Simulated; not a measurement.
A scan (energy against volume; even scaling of the relaxed cell, symmetry kept) gave these values. Calculation: PBEsol (plane waves to 420 eV, PAW, scalar-relativistic).

* **Bulk modulus B₀ (third-order Birch-Murnaghan fit)**: 186 GPa
* **Pressure derivative B₀′ (fit)**: 4.8
* **Equilibrium volume of the fit**: 11.74 Å³/atom

### Question
Of these crystals, all scanned alike, which one is it?
A) Al₂Cu (space group Fm-3m)
B) MoN (rock salt)
C) CaPd₃O₄ (space group Pm-3n)
D) hypothetical Te (diamond)

### Answer
C, CaPd₃O₄ (space group Pm-3n). The others have, for the bulk modulus: MoN 358 GPa, Te 30.3 GPa, Al2Cu 104 GPa

Al2Cu is run without spin polarisation. All were relaxed with their symmetry unable to fall. At this level the bands of CaPd3O4 touch or barely overlap. CaPd3O4 is run without spin polarisation and with no Hubbard U. MoN is run without spin polarisation. MoN was placed on the rocksalt prototype; in this space group it isn't among the measured cells at hand, so whether it has been observed is unchecked; the measured ambient cells at hand have space group No. 186. Spin-orbit coupling is left out. Te was placed on the diamond prototype; in this space group it isn't among the measured cells at hand, so it is a hypothetical phase, unless it forms under other conditions. The relaxation of Al2Cu began in I4/mmm and ended in this group. This structure of Al2Cu comes from the Materials Project and wasn't matched to a measured cell, so whether it has been observed is unchecked; the measured ambient cells at hand have space group No. 140.

(A scan under strain: stresses follow from slopes of the energy per volume, elastic moduli from its curvatures.)
